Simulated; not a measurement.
A starting guess for Ag:

```yaml
crystal:
  lattice:
    - [-2.54368, 2.54368, 1.38786]
    - [2.54368, -2.54368, 1.38786]
    - [2.54368, 2.54368, -1.38786]
  atoms:
    - { symbol: Ag, position: [0.00000, 0.00000, 0.00000] }
    - { symbol: Ag, position: [0.75000, 0.25000, 0.50000] }
```

**Question.** What pressure does DFT-PBEsol with PAW potentials find here?

**Answer.** 2.6 GPa.

**Question.** Cell and atoms are relaxed under the start's symmetry. What changes?

**Answer.** The volume grows by 2.4 % and the energy changes by -14 meV/atom; space group I4_1/amd. Structure at the end of this first relaxation, on a 13×13×13 k-mesh:
```yaml
crystal:
  lattice:
    - [-2.59835, 2.59835, 1.36197]
    - [2.59835, -2.59835, 1.36197]
    - [2.59835, 2.59835, -1.36197]
  atoms:
    - { symbol: Ag, position: [0.00000, 0.00000, 0.00000] }
    - { symbol: Ag, position: [0.75000, 0.25000, 0.50000] }
```

The start of the workflow was typed in or built on a structure type; neither database checked (COD, Materials Project) lists it. It is not the phase usual at ambient conditions (space group No. 225). Symmetry was held in the PBEsol relaxation; its stability against distortions is not shown here. The run is not spin-polarised.

Potentials: the later of the program's two PAW sets.
